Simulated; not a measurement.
PbS:
```cif
data_Pb4S4
_chemical_formula_sum 'Pb4 S4'
_space_group_name_H-M_alt 'Fm-3m'
_space_group_IT_number 225
_space_group_name_Hall '-F 4 2 3'
_cell_length_a 5.95115
_cell_length_b 5.95115
_cell_length_c 5.95115
_cell_angle_alpha 90.000
_cell_angle_beta 90.000
_cell_angle_gamma 90.000
loop_
_atom_site_label
_atom_site_type_symbol
_atom_site_symmetry_multiplicity
_atom_site_Wyckoff_symbol
_atom_site_fract_x
_atom_site_fract_y
_atom_site_fract_z
_atom_site_occupancy
Pb1 Pb 4 b 0.50000 0.50000 0.50000 1
S1 S 4 a 0.00000 0.00000 0.00000 1
```
(The calculations used a cell of 2 atoms, except the first relaxation, which used a hexagonal cell of 6 atoms.)

A property workflow with plane-wave PAW r²SCAN+D4, all on one shared machine, so costs are rough. They are CPU times relative to one bare SCF run on the 8×8×8 mesh. The steps also differ in mesh, cell and the number of runs they hold.

| step | k-mesh, cutoff | relative cost |
|---|---|---|
| first relaxation (coarse mesh, 6-atom hexagonal cell) | 6×6×3, 500 eV | 50 |
| final relaxation | 8×8×8, 500 eV | 6 |
| SCF, bands and DOS | 8×8×8, 500 eV | 5 |
| effective masses | 8×8×8, 500 eV | 1 |
| optical spectrum (independent particles) | 7×7×7, 500 eV | 5 |
| SCF and bands with spin–orbit coupling | 7×7×7, 500 eV | 20 |
| HSE06 SCF and levels | 6×6×6, 420 eV | 30 |
| elastic tensor (finite strains) | 8×8×8, 500 eV | 10 |
| Bader charges | 8×8×8, 500 eV | 4 |
| six volumes for the equation of state | 8×8×8, 500 eV | 6 |

What the dearer levels buy for the gap:

```csv
level,"k-mesh, cutoff",gap (eV),cost per irreducible k-point (with the extra band points)
r²SCAN+D4,"8×8×8, 500 eV",0.65,1
r²SCAN+D4 + spin–orbit,"7×7×7, 500 eV",0.15,20
HSE06,"6×6×6, 420 eV",0.83,50
```

Symmetry was held in the r²SCAN+D4 relaxation. Spin–orbit coupling is left out wherever it is not named.

Potentials: the later of the program's two PAW sets.
